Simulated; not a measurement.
## Structure relaxation, Zr

The start is a relaxed Zr cell displaced along its unstable phonon at q = (½, 0, 0) of its primitive reciprocal cell (97i cm⁻¹), largest move 0.15 Å. The cell and all atomic positions are relaxed at zero pressure with PBE (plane waves to 420 eV, PAW, scalar-relativistic). The first steps use a coarse 6×11×11 k-mesh.

Input geometry:
```
CELL_PARAMETERS angstrom
      5.82479     0.00000     0.00000
      0.00000     2.91239     0.00000
      0.00000     0.00000     2.91239
ATOMIC_POSITIONS crystal
  Zr 0.00000 0.00000 0.94850
  Zr 0.50000 0.00000 0.05150
```

```yaml
energy_released: 0.48 eV/atom
volume_change: -3.4 %, from 24.70 to 23.87 Å³/atom
relative_to_the_parent: "It does not go back: it reaches P6/mmm (No. 191), AFLOW prototype A_hP1_191_a (A_f, as in Sn), 0.51 eV/atom below the parent"
Shortest distances (start → end): "The closest pairs of elements (up to four, under 3.6 Å), start → end: Zr–Zr 2.91 → 3.02 Å"
band_gap_at_the_end: zero (metallic)
optimiser_moves: 9
```

Final values are on a 18×18×15 k-mesh of the relaxed cell. No spin polarisation in the result.

The run could not lose the symmetry of its start, so the end can be a saddle point.

The relaxed structure here is a generated cell of Zr: the first start was made by placing the elements on the sites of a structure type, and the end was not matched to a known phase here, so it may be hypothetical. Known forms of Zr include space group No. 194.
